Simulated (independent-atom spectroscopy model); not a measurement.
Te₃As₂: ion backscattering

Material: Te₃As₂, density 6.217 g/cm³ (from a cell in the Crystallography Open Database). Calculated for a thin film: kinematic factor at the mean atomic weight, Rutherford cross section in the laboratory frame with L'Ecuyer screening, area = atoms × cross section. Energy loss, isotope splitting and nuclear resonances are left out, resolution is ideal, and atoms about as light as the ion give no peak.

Conditions: 0.1 MeV ¹H ions, scattering angle 170°.

| energy (keV) | assignment | relative intensity | kinematic factor | cross section (b/sr) |
| --- | --- | --- | --- | --- |
| 94.8 | As | 28.1 | 0.9480 | 136 |
| 96.9 | Te | 100.0 | 0.9691 | 322 |

Problem. How do the shares of the listed intensity compare with the atomic fractions?

Solution. Te: 78.0 % of the intensity, 60.0 % of the atoms; As: 22.0 % of the intensity, 40.0 % of the atoms. The Rutherford cross section grows roughly as Z².
